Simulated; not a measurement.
Problem. Ca (bcc (W type), space group No. 229) is relaxed with LDA (plane waves, PAW). What lattice parameters of the conventional cell result?

Solution. a = 4.217 Å.

Space group Im-3m (bcc (W type)). This is a known high-temperature phase of the composition, computed here at zero pressure and temperature. The LDA relaxation kept the symmetry of its start; phonons on a q-mesh show no instability.

Potentials: the later of the program's two PAW sets.
